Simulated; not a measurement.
A geometry of Zr away from equilibrium: step 3 of the relaxation of a relaxed Zr cell displaced along its unstable phonon at q = (½, 0, 0) of its primitive reciprocal cell (97i cm⁻¹), largest move 0.15 Å. All values below come from PBE (plane waves to 420 eV, PAW, scalar-relativistic). Γ-centred k-mesh 6×11×11 on the run's cell (coarser than for final values), Fermi–Dirac smearing 0.05 eV. The plane waves were selected for a different cell earlier on the path.

```
Zr
1.0
    5.63188     0.00000     0.00000
    0.00000     2.91419     0.00000
    0.00000     0.00000     2.93138
Zr
2
Direct
  0.25000   0.50000   0.31471
  0.75000   0.50000   0.68529
```

Task: Give the Cartesian forces on all atoms (eV/Å).

Result: 
```tsv
atom	Fx	Fy	Fz
Zr1	0.00	0.00	-0.79
Zr2	0.00	0.00	0.79
```

The path ends in P6/mmm (No. 191) (AFLOW prototype A_hP1_191_a (A_f, as in Sn)). No spin polarisation in the result.

The run could not lose the symmetry of its start, so the end can be a saddle point.

The end of the path is a generated cell of Zr: the first start was made by placing the elements on the sites of a structure type, and the end was not matched to a known phase here, so it may be hypothetical. Known forms of Zr include space group No. 194.
